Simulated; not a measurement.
## AgW, first-principles data

AgW:
```cif
data_Ag2W2
_chemical_formula_sum 'W2 Ag2'
_space_group_name_H-M_alt 'Pmma'
_space_group_IT_number 51
_space_group_name_Hall '-P 2a 2a'
_cell_length_a 4.58749
_cell_length_b 2.70188
_cell_length_c 5.15071
_cell_angle_alpha 90.000
_cell_angle_beta 90.000
_cell_angle_gamma 90.000
loop_
_space_group_symop_operation_xyz
  'x, y, z'
  '-x, -y, -z'
  '-x+1/2, -y, z'
  'x+1/2, y, -z'
  'x+1/2, -y, -z'
  '-x+1/2, y, z'
  '-x, y, -z'
  'x, -y, z'
loop_
_atom_site_label
_atom_site_type_symbol
_atom_site_symmetry_multiplicity
_atom_site_Wyckoff_symbol
_atom_site_fract_x
_atom_site_fract_y
_atom_site_fract_z
_atom_site_occupancy
W1 W 2 e 0.75000 0.00000 0.13404 1
Ag1 Ag 2 f 0.25000 0.50000 0.36149 1
```

Space group Pmma (No. 51); conventional cell a = 4.5875 Å, b = 2.7019 Å, c = 5.1507 Å, α = β = γ = 90.00°.

Method: DFT-PBEsol with PAW potentials. Geometry: relaxed at this level of theory. Other levels are named where they apply.

### Cell and energy

Volume per atom: 15.96 Å³
Density: 15.17 g/cm³
Formation energy from the elements (no fitted shifts): 61 kJ/mol of atoms

### Electronic structure

- Electronic character: metallic (no gap)
- Density of states at the Fermi level: 0.79 states/eV per atom (mean over ±0.08 eV)
- Gap with spin–orbit coupling: none (metallic)

### Mechanics

- Bulk modulus (Birch–Murnaghan fit) = 206 GPa
- Pressure derivative B′ = 5.3

### Phonons

* **Highest zone-centre frequency**: 211 cm⁻¹
* **Zone-centre stability**: unstable, softest mode 89i cm⁻¹

The start of the workflow was typed in or built on a structure type; neither database checked (COD, Materials Project) lists it. Whether it is the stable phase at ambient conditions was not checked. Symmetry was held in the PBEsol relaxation. No spin polarisation was allowed. Its formation energy is positive at this level, so the cell may be metastable or incomplete. As this level gives no gap, phonon frequencies hold no LO–TO term and depend on the k-mesh and smearing (Fermi–Dirac, 0.1 eV here). Axis ratios of metals converge slowly with the k-mesh, so a and c are less sure than the volume. The references are the lowest solids computed at this level, not always the standard phases. Spin–orbit coupling is left out wherever it is not named.

Potentials: the earlier of the program's two PAW sets. The files were generated under PBE; for other functionals the program regenerates the frozen cores, and for LDA and PBEsol the local potential too.
